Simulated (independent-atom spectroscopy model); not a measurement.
## Angle-resolved photoemission from 1.8 nm BaTiO₃ on Al₂O₃

Simulated: angle-resolved photoelectron peak ratio of a uniform film on a substrate, with effective attenuation lengths from TPP-2M inelastic mean free paths (nominal band gaps) corrected for elastic scattering by the single-scattering albedo, Dirac-Hartree-Slater cross sections, magic-angle geometry in the dipole approximation. Angles are from the surface normal. Film BaTiO₃ (5.7 g/cm³) on Al₂O₃ (3.95 g/cm³), photon energy 1253.6 eV, peaks Ba 3d5/2 (film) and Al 2s (substrate).

Attenuation lengths: 0.882 nm for the film peak in the film, 1.79 nm for the substrate peak in the film and 2.39 nm in the substrate.

The ratio is R = R∞·[1 − exp(−d/(L_f cos θ))]/exp(−d/(L_s cos θ)), with L_f and L_s the first two lengths and R∞ = 4.135 the ratio of the bulk signals, which holds the third.

| emission angle (°) | film/substrate ratio |
| --- | --- |
| 0 | 9.83 |
| 10 | 10.0 |
| 20 | 10.7 |
| 30 | 11.9 |
| 40 | 14.3 |
| 45 | 16.2 |
| 50 | 18.9 |
| 55 | 23.2 |
